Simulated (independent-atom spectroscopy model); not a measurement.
Model calculation of the angle-resolved photoelectron peak ratio of a uniform film on a substrate, with effective attenuation lengths from TPP-2M inelastic mean free paths (nominal band gaps) corrected for elastic scattering by the single-scattering albedo, Dirac-Hartree-Slater cross sections, magic-angle geometry in the dipole approximation. Angles are from the surface normal. Film Al (2.56 g/cm³) on MgO (3.58 g/cm³), photon energy 9251.7 eV, peaks Al 1s (film) and Mg 1s (substrate).

Attenuation lengths: 12.5 nm for the film peak in the film, 12.9 nm for the substrate peak in the film and 12.8 nm in the substrate.

Question: The model is R = R∞·[1 − exp(−d/(L_f cos θ))]/exp(−d/(L_s cos θ)), with L_f and L_s the lengths of the film and substrate peaks in the film, and R∞ = 1.450 the ratio of the two bulk signals. How thick is the film?

| emission angle (°) | film/substrate ratio |
| --- | --- |
| 0 | 5.44 |
| 10 | 5.60 |
| 20 | 6.15 |
| 30 | 7.29 |
| 40 | 9.58 |
| 45 | 11.6 |
| 50 | 14.8 |
| 55 | 20.2 |

Answer: d = 20 nm. At normal emission 1 − exp(−d/L_f) = 0.797 and exp(−d/L_s) = 0.212, which gives R ≈ 5.44.
